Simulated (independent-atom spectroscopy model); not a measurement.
# Electron-excited X-ray lines of Li₃MnCoNiO₆

Material: Li₃MnCoNiO₆, density 4.444 g/cm³ (from a DFT-relaxed cell). Calculated thin-foil intensities (RBEB ionisation, xraylib yields and rates) for an ideal detector. Only a fixed set of main lines is modelled (Kα, Kβ; from Sc Lℓ, Lη, Lα, Lβ1-4,6,15, Lγ1-3; from Gd Mα and Mβ, which are rough), and Siegbahn partners within 80 eV are merged at their weighted mean. Lines under 0.5 % are left out.

Input settings:

```yaml
task: "edx"
elements: ["Li", "Mn", "Co", "Ni", "O"]
counts: [3, 1, 1, 1, 6]
density: 4.444   # g/cm^3
beam_energy: 80.0   # keV
range_end: 10   # keV
```

Conditions: 80 keV beam, spectrum up to 10 keV.

Peaks as energy (keV) (assignment, relative intensity): 0.525 (O Kα1,2, 100.0), 0.556 (Mn Lℓ, 2.8), 0.568 (Mn Lη, 0.81), 0.637 (Mn Lα1,2, 20.9), 0.648 (Mn Lβ1, 6.5), 0.678 (Co Lℓ, 2.3), 0.693 (Co Lη, 0.62), 0.720 (Mn Lβ3,4, 1.3), 0.743 (Ni Lℓ, 2.2), 0.760 (Ni Lη, 0.55), 0.776 (Co Lα1,2, 26.5), 0.791 (Co Lβ1, 7.6), 0.851 (Ni Lα1,2, 29.1), 0.866 (Co Lβ3,4, 1.5), 0.868 (Ni Lβ1, 8.0), 0.940 (Ni Lβ3,4, 1.5), 5.895 (Mn Kα1,2, 28.1), 6.490 (Mn Kβ1,3, 3.8), 6.925 (Co Kα1,2, 26.6), 7.472 (Ni Kα1,2, 25.6), 7.649 (Co Kβ1,3, 3.6), 8.265 (Ni Kβ1,3, 3.5).

No peak is listed for Li: its lines are not excited, lie outside the range or fall under the cut.
